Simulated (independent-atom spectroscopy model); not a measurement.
Calculated with the Sherman equation for a thick sample under monochromatic light: primary fluorescence only, ideal detector. Only a fixed set of main lines is modelled (Kα, Kβ; from Sc Lℓ, Lη, Lα, Lβ1-4,6,15, Lγ1-3; from Gd Mα and Mβ, which are rough), and Siegbahn partners within 80 eV are merged at their weighted mean. Lines under 1 keV or 0.3 % are left out. Conditions: 17.479 keV photons, incidence 30°, take-off 60° from the surface.

Q: Which composition gives this spectrum?

```csv
energy (keV),relative intensity
2.195,3.7
2.281,2.3
2.838,0.35
8.722,4.8
9.899,11.2
9.989,100.0
10.647,1.8
11.481,1.6
11.561,6.4
11.824,74.4
11.923,25.1
11.992,7.5
13.830,13.4
14.158,1.5
14.262,1.7
```

A. Hg₂Pd
B. Hg₅Pd₂
C. HgPd₃
D. HgPd

A: D. Assignments: 2.195 Hg Mα1,2, 2.281 Hg Mβ, 2.838 Pd Lα1,2, 8.722 Hg Lℓ, 9.899 Hg Lα2, 9.989 Hg Lα1, 10.647 Hg Lη, 11.481 Hg Lβ6, 11.561 Hg Lβ4, 11.824 Hg Lβ1, 11.923 Hg Lβ2,15, 11.992 Hg Lβ3, 13.830 Hg Lγ1, 14.158 Hg Lγ2, 14.262 Hg Lγ3. In a thick sample the intensity ratios also depend on absorption in the matrix, so the composition follows only by matching a full calculation.
